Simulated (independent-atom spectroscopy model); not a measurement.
**Ca₂CrN₃: X-ray fluorescence**

Material: Ca₂CrN₃, density 3.498 g/cm³ (from a cell in the Crystallography Open Database). Simulated primary fluorescence of a thick homogeneous sample (Sherman equation, xraylib cascade cross sections); no secondary enhancement or detector response. Only a fixed set of main lines is modelled (Kα, Kβ; from Sc Lℓ, Lη, Lα, Lβ1-4,6,15, Lγ1-3; from Gd Mα and Mβ, which are rough), and Siegbahn partners within 80 eV are merged at their weighted mean. Lines under 1 keV or 0.3 % are left out.

Conditions: 17.479 keV photons, incidence 45°, take-off 45° from the surface.

```
energy (keV)  assignment  relative intensity  depth (μm)
       3.690    Ca Kα1,2                89.2          11
       4.013    Ca Kβ1,3                13.8          14
       5.412    Cr Kα1,2               100.0         7.3
       5.947    Cr Kβ1,3                16.2         9.3
```

The depth is the 1/e sampling depth of each line in this geometry.

Problem. How do the shares of the listed intensity compare with the atomic fractions?

Solution. Cr: 53.0 % of the intensity, 16.7 % of the atoms; Ca: 47.0 % of the intensity, 33.3 % of the atoms. Excitation, fluorescence yield and absorption in the matrix differ from line to line. No peak is listed for N (not excited, outside the range or under the cut).
